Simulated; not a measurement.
Data:

Cu$_{3}$Au:
```cif
data_AuCu3
_chemical_formula_sum 'Cu3 Au1'
_space_group_name_H-M_alt 'P 1'
_space_group_IT_number 1
_cell_length_a 3.73550
_cell_length_b 3.73550
_cell_length_c 3.73550
_cell_angle_alpha 90.000
_cell_angle_beta 90.000
_cell_angle_gamma 90.000
loop_
_space_group_symop_operation_xyz
  'x, y, z'
loop_
_atom_site_label
_atom_site_type_symbol
_atom_site_fract_x
_atom_site_fract_y
_atom_site_fract_z
_atom_site_occupancy
Cu1 Cu 0.00000 0.50000 0.50000 1
Cu2 Cu 0.50000 0.00000 0.50000 1
Cu3 Cu 0.50000 0.50000 0.00000 1
Au1 Au 0.00000 0.00000 0.00000 1
```

This is the r²SCAN-relaxed structure.

Task: All from r²SCAN (plane waves, PAW), unless another level is named. Predict the highest zone-centre frequency.

Result: 216 cm^-1.

Task: Next, the Young's modulus?

Result: 139 GPa.

Task: What about the elastic constants (relaxed ions, GPa)?

Result: C11 = 202, C12 = 142, C44 = 73.3.

Space group Pm-3m (Cu3Au type). Symmetry was held in the r²SCAN relaxation. No spin polarisation was allowed. As this level gives no gap, shear constants depend on the k-mesh and smearing (Fermi–Dirac, 0.1 eV here). As this level gives no gap, phonon frequencies hold no LO–TO term and depend on the k-mesh and smearing (Fermi–Dirac, 0.1 eV here). Spin–orbit coupling is left out wherever it is not named.

Potentials: the earlier of the program's two PAW sets. The files were generated under PBE; for other functionals the program regenerates the frozen cores, and for LDA and PBEsol the local potential too.
